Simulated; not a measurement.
Input and command of a calculation (plane waves; scalar-relativistic PAW potentials unless the input names others):

```yaml
crystal:
  lattice:
    - [0.0, 3.2193377861, 3.2193377861]
    - [3.2193377861, 0.0, 3.2193377861]
    - [3.2193377861, 3.2193377861, 0.0]
  atoms:
    - { symbol: Ta, position: [0.25, 0.25, 0.25], spin: 2.0 }
    - { symbol: Ta, position: [0.75, 0.75, 0.75] }
    - { symbol: Ta, position: [0.5, 0.5, 0.5] }
    - { symbol: Os, position: [0.0, 0.0, 0.0] }
basis:
  ecutwfc: 420
kpoints:
  mp_grid: { grid: [12, 12, 12] }
hamiltonian:
  xc: pbesol
scf:
  occupations: { method: gaussian, width: 0.1 }
  max_iter: 80
output:
  forces: true
  eigenvalues: true
  stress: true
```

```bash
dft run input.yaml --threads 1 --pin off --max-ram 1331MiB --backend cpu --events-out ev --progress --plain --runs-dir out
```

What is wrong with this input?

The program refuses it, because of a moment without spin polarisation (crystal.atoms[0].spin: not typed → 2.0). Without that key it is accepted.

Abridged log:
```
Error: inconsistent input (magnetization.spin_polarized): false but per-atom `spin:`, `per_species`, `initial_magnetization`, `magnetic_field`, or `spin_locking` is set
```